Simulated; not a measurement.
The relaxed structure here is a generated cell of SiRu: the first start was made by a random draw of sites in a space group, and the end was not matched to a known phase here, so it may be hypothetical.

One stationary structure of SiRu. Space group Pmma (No. 51). Level of theory: PBEsol (plane waves to 420 eV, PAW, scalar-relativistic).

Space group Pmma (No. 51); a = 4.4828 Å, b = 2.4549 Å, c = 6.5087 Å, α = β = γ = 90.00°

```
atom  site  symmetry       x       y       z
----  ----  --------  ------  ------  ------
Ru      2f       mm2  0.2500  0.5000  0.4338
Si      2f       mm2  0.2500  0.5000  0.0751
```

- Volume per atom = 17.91 Å³
- Band gap = zero (metallic)
- Density of states at the Fermi level = about 0.94 states/eV/atom (0.05 eV Fermi–Dirac broadening, 11×19×7 k-mesh)
- Shortest distances = Ru–Si 2.33 Å; Ru–Ru 2.40 Å; Si–Si 2.45 Å
- k-mesh = 11×19×7

Band energies at high-symmetry points (eV from the Fermi level; labels of this space group; no spin-orbit coupling), from −5 eV up to 1.1 eV:

| point | energies |
|---|---|
| Γ | -4.69 -4.50 -4.18 -3.06 -2.96 -2.81 -1.81 -1.76 -0.65 0.65 0.69 |
| X | -4.90 -4.90 -4.60 -4.60 -3.80 -3.80 -1.50 -1.50 0.04 0.04 |
| S | -4.21 -4.21 -3.23 -3.23 -1.91 -1.91 -1.14 -1.14 |
| Y | -4.58 -3.16 -3.12 -3.06 -1.54 -1.49 -1.04 -1.04 -0.38 0.02 0.27 |
| Z | -4.74 -4.64 -4.18 -3.43 -2.43 -2.11 -1.95 -0.83 -0.65 0.65 0.69 |
| U | -4.74 -4.74 -3.90 -3.90 -0.11 -0.11 0.04 0.04 |
| R | -4.83 -4.83 -3.96 -3.96 -3.49 -3.49 -1.95 -1.95 -1.32 -1.32 |
| T | -4.02 -3.57 -3.04 -2.94 -1.88 -1.86 -1.21 -1.07 -1.06 0.27 |

The run was not spin-polarised, so magnetic order was not tested.

The run could not lose the symmetry of its start: the end is stationary, and may be a saddle point rather than a minimum.
